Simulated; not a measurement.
Question: Name crystals whose computed values (the unnamed program at the PBEsol level (PAW)) fall in these windows: gap (eV) 3.0 to 3.9; electron conductivity mass (mₑ) 2.5 to 3.6.

Answer: 

```csv
crystal,gap (eV),electron conductivity mass (mₑ)
"Gd2O3, P-3m1 (Gd on 2d, O on 1b, O on 2d)",3.31,3.1
```
Others may fit too.

The 4f shell is in the valence, and the state reached may lie above the lowest one. Spin orders computed, not proven ground states: Gd2O3, P-3m1 (Gd on 2d, O on 1b, O on 2d) antiferromagnetic. Standing as an ambient phase not checked: Gd2O3, P-3m1 (Gd on 2d, O on 1b, O on 2d). The cell was relaxed under the symmetry of its start. No Hubbard U is applied. Scalar-relativistic: spin–orbit coupling is off unless named, which matters more the heavier the elements.

Potentials: the later of the program's two PAW sets.
